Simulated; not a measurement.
Phonons of TiPbO3 (cubic perovskite) at Γ, X = (0.5, 0.0, 0.0), M = (0.5, 0.5, 0.0), R = (0.5, 0.5, 0.5).

TiPbO₃ (cubic perovskite)

```yaml
crystal:
  lattice:
    - [3.96654, 0.00000, 0.00000]
    - [0.00000, 3.96654, 0.00000]
    - [0.00000, 0.00000, 3.96654]
  atoms:
    - { symbol: Pb, position: [0.00000, 0.00000, 0.00000] }
    - { symbol: Ti, position: [0.50000, 0.50000, 0.50000] }
    - { symbol: O, position: [0.00000, 0.50000, 0.50000] }
    - { symbol: O, position: [0.50000, 0.50000, 0.00000] }
    - { symbol: O, position: [0.50000, 0.00000, 0.50000] }
```

These are PBE (plane waves to 420 eV, PAW, scalar-relativistic) values and carry that method's errors. DFPT wavenumbers on a 8×8×8 k mesh, in cm⁻¹; i marks imaginary ones, q is in fractions of the reciprocal vectors of the cell shown, and the three acoustic modes at Γ are left out. The non-analytic (LO-TO) term is not included, so polar modes at Γ have their transverse values. Spin-orbit coupling is left out, though Pb is heavy. The PAW data are the program's earlier set. This is a high-temperature form of TiPbO3. TiPbO3 is run without spin polarisation. TiPbO3 was relaxed with its symmetry unable to fall.

```
q                                                                           wavenumbers (cm⁻¹)
-------------------  -------------------------------------------------------------------------
Γ                                                       191i (×3), 83 (×3), 230 (×3), 460 (×3)
X = (0.5, 0.0, 0.0)  113i (×2), 33 (×2), 103, 155 (×2), 250, 266, 280 (×2), 431 (×2), 486, 665
M = (0.5, 0.5, 0.0)    80i, 15i, 27 (×2), 41, 223 (×2), 300 (×2), 374, 403 (×2), 426, 428, 730
R = (0.5, 0.5, 0.5)                       60i (×3), 54 (×3), 369 (×3), 379 (×3), 395 (×2), 766
```

The structure is unstable at this level: the lowest mode is 191i cm⁻¹ at Γ.

Highest mode: 766 cm⁻¹ at R = (0.5, 0.5, 0.5).
